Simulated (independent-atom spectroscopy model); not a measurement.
X-ray reflectivity of CaF₂ / Nb₂O₅ / CeO₂ / MgO

Model calculation of the specular X-ray reflectivity by Parratt recursion with Névot-Croce roughness and Henke factors; no beam divergence or background; θ is the grazing angle of incidence, not 2θ. Photon energy 10000 eV; layers from the top.

```tsv
layer	density (g/cm³)	thickness (nm)	roughness of its top (nm)
CaF₂	2.75	55.4	0.37
Nb₂O₅	3.99	22.5	0.29
CeO₂	6.3	1.71	0.57
MgO	3.58	substrate	0.42
```

(θ (°), log₁₀ R): (0.060, -0.01), (0.070, -0.01), (0.080, -0.01), (0.090, -0.01), (0.100, -0.01), (0.110, -0.02), (0.120, -0.02), (0.130, -0.02), (0.140, -0.02), (0.150, -0.03), (0.160, -0.03), (0.170, -0.04), (0.180, -0.06), (0.190, -0.11), (0.200, -1.05), (0.210, -0.27), (0.220, -1.20), (0.230, -0.49), (0.240, -1.16), (0.250, -1.57), (0.260, -1.58), (0.270, -1.31), (0.280, -1.18), (0.290, -1.76), (0.300, -2.28), (0.310, -1.42), (0.320, -1.49), (0.330, -2.18), (0.340, -2.27), (0.350, -1.97), (0.360, -2.34), (0.370, -2.33), (0.380, -1.87), (0.390, -1.93), (0.400, -2.76), (0.410, -2.70), (0.420, -1.98), (0.430, -1.97), (0.440, -2.49), (0.450, -3.67), (0.460, -2.47), (0.470, -2.39), (0.480, -2.92), (0.490, -2.98), (0.500, -2.44), (0.510, -2.46), (0.520, -3.19), (0.530, -3.29), (0.540, -2.45), (0.550, -2.34), (0.560, -2.70), (0.570, -4.48), (0.580, -2.98), (0.590, -2.64), (0.600, -2.84), (0.610, -3.81), (0.620, -3.26), (0.630, -2.85), (0.640, -3.04), (0.650, -4.52)

The reflectivity stays below one half from 0.22° on. Away from its ends the grid shows 12 minima deeper than 0.02 in log₁₀ R, and log₁₀ R is -4.5 at 0.65°.
